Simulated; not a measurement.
Input and command of a calculation (plane waves; scalar-relativistic PAW potentials unless the input names others):

```yaml
crystal:
  lattice:
    - [0.0, 3.480180547, 3.480180547]
    - [3.480180547, 0.0, 3.480180547]
    - [3.480180547, 3.480180547, 0.0]
  atoms:
    - { symbol: Ge, position: [0.0, 0.0, 0.0] }
    - { symbol: Cl, position: [0.5, 0.5, 0.5] }
    - { symbol: Cl, position: [0.25, 0.25, 0.25] }
    - { symbol: Cl, position: [0.75, 0.75, 0.75] }
basis:
  ecutwfc: 420
kpoints:
  mp_grid: { grid: [1, 1, 1] }
hamiltonian:
  xc: pbe
scf:
  occupations: { method: gaussian, width: 0.1 }
  max_iter: 60
output:
  forces: true
  eigenvalues: true
  stress: true
```

```bash
dft run input.yaml --threads 1 --pin off --max-ram 2560MiB --backend cpu --events-out ev --progress --plain --runs-dir out
```

Abridged log:
```
Pseudopotentials: kind: paw
Pseudopotential: Ge, paw, valence charge 14, recommended cutoff 420 eV (normal)
Pseudopotential: Cl, paw, valence charge 7, recommended cutoff 420 eV (normal)
Functional definition: PBE
Crystal: 4 atoms, lattice volume = 84.302 Å³
Basis set: ecut = 420 eV, 1639 PW (Γ), exchange–correlation on 72×72×72 points (8 copies of the dense FFT grid, shifted against one another)
Bands: 22, of which v1, the nominal top of the filled ones, is band 18 counted from 1 (17 counted from 0)
Symmetry: 48 space group operations
Space group: Fm-3m (ITA 225), of the structure as read, at distance tolerance 4.4e-5 Å
k-points: 1
Initial density: superposition of atomic densities (neutral atoms: chi_scale 0, normalization atom), corrected by the library's trained network
Initial wavefunctions: pseudopotential atomic-orbital guess
Functional: x = pbe(κ = 0.804, μ = 0.21951497), c = pbe(β = 0.06672455)
SCF iter   1: F=—  HF=-7536.122407 eV  |F-HF|=—  |Δ(HF+E_count)|=         —  Δρ=2.49e-2  dr2=1.14e0  ethr=1.77e-3  ⟨swp⟩=7.0  Hψ=95  notcnv=0
SCF iter   2: F=—  HF=-7535.926051 eV  |F-HF|=—  |Δ(HF+E_count)|=   1.96e-1  Δρ=1.01e-2  dr2=2.09e-1  ethr=1.77e-3  ⟨swp⟩=2.0  Hψ=34  notcnv=0
SCF iter   3: F=—  HF=-7535.886582 eV  |F-HF|=—  |Δ(HF+E_count)|=   3.95e-2  Δρ=1.90e-3  dr2=5.76e-3  ethr=5.96e-4  ⟨swp⟩=2.0  Hψ=26  notcnv=0
SCF iter   4: F=—  HF=-7535.886904 eV  |F-HF|=—  |Δ(HF+E_count)|=   3.22e-4  Δρ=3.56e-4  dr2=6.00e-5  ethr=1.64e-5  ⟨swp⟩=3.0  Hψ=46  notcnv=0
SCF iter   5: F=—  HF=-7535.886950 eV  |F-HF|=—  |Δ(HF+E_count)|=   4.64e-5  Δρ=1.18e-4  dr2=5.05e-6  ethr=1.72e-7  ⟨swp⟩=2.0  Hψ=40  notcnv=0
SCF iter   6: F=—  HF=-7535.886963 eV  |F-HF|=—  |Δ(HF+E_count)|=   1.23e-5  Δρ=1.85e-5  dr2=1.36e-7  ethr=1.44e-8  ⟨swp⟩=2.0  Hψ=40  notcnv=0
SCF iter   7: F=-7535.886963 eV  HF=-7535.886963 eV  |F-HF|=5.05e-9  |Δ(HF+E_count)|=   3.45e-7  Δρ=3.33e-6  dr2=4.97e-9  ethr=2.86e-10  ⟨swp⟩=5.0  Hψ=98  notcnv=0
SCF 1 converged in 7 iterations: F = -7535.886963 eV  dr2 = 4.97e-9
SCF converged after 7 iterations
Free energy (F): -7535.886963 eV
Harris-Foulkes:  -7535.886963 eV  (|F-HF|=5.05e-9)
Internal energy: -7535.780960 eV  (E = F + TS)
E sigma→0 (E₀):  -7535.833961 eV
Entropy (-TS):   -0.106003 eV (-26.501 meV/atom)
Fermi energy:    3.520791 eV
--- Forces (eV/Å), atoms counted from 1 ---
  atom   1  Ge     0.00000000     0.00000000     0.00000000
  atom   2  Cl     0.00000000     0.00000000     0.00000000
  atom   3  Cl     0.00000000     0.00000000     0.00000000
  atom   4  Cl     0.00000000     0.00000000     0.00000000
--- Stress (GPa, compression-positive) ---
      -12.685707       0.000000       0.000000
        0.000000     -12.685707       0.000000
        0.000000       0.000000     -12.685707
  P = ⅓ Tr σ = -12.6857 GPa (-126.857 kbar)
```

Question: What is wrong with this input?

Answer: The fault is one k-point for a small cell (kpoints.mp_grid.grid: [12, 12, 12] → [1, 1, 1], the first being the value of the sound run). Setting it back cures it. The run converged all the same, with an energy at zero smearing 594 meV/atom below the reference's, pressure -12.69 GPa, largest force 0.000 eV/Å, no gap on the mesh, so convergence alone doesn't show that an input is right. A reference run on usual settings, whose relaxation ended at this geometry, converged, and the end of its own relaxation has pressure 0.00 GPa, largest force 0.000 eV/Å, no gap on the mesh.

Time: 0.41 s on 1 thread of Intel(R) Xeon(R) 6975P-C (Granite Rapids) (shared host), peak memory 0.32 GiB.